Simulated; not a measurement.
Sc2F2N:
```yaml
crystal:
  lattice:
    - [3.19620, 0.00000, 0.00000]
    - [-1.59810, 2.76799, 0.00000]
    - [0.00000, 0.00000, 36.00000]
  atoms:
    - { symbol: F, position: [0.33333, 0.66667, 0.43287] }
    - { symbol: Sc, position: [0.66667, 0.33333, 0.46602] }
    - { symbol: N, position: [0.00000, 0.00000, 0.50000] }
    - { symbol: Sc, position: [0.33333, 0.66667, 0.53398] }
    - { symbol: F, position: [0.66667, 0.33333, 0.56713] }
```
The layer is periodic in x and y and isolated along z.

Relaxed with PBE.

Q: All from the unnamed program at the PBE level (PAW), unless another level is named. Give the dynamical stability at Γ.

A: no clearly imaginary mode.

Q: Predict the highest zone-centre frequency.

A: 546 cm⁻¹.

Space group P-3m1 (M2XT2 MXene (fcc sites)-type). The layer was typed in or built on a layer type; whether it exists free-standing was not checked. The PBE relaxation kept the symmetry of its start. The workflow began spin-polarised and lost its moments. As this level gives no gap, phonon frequencies hold no LO–TO term and depend on the k-mesh and smearing (Fermi–Dirac, 0.1 eV here).

Potentials: the later of the program's two PAW sets.
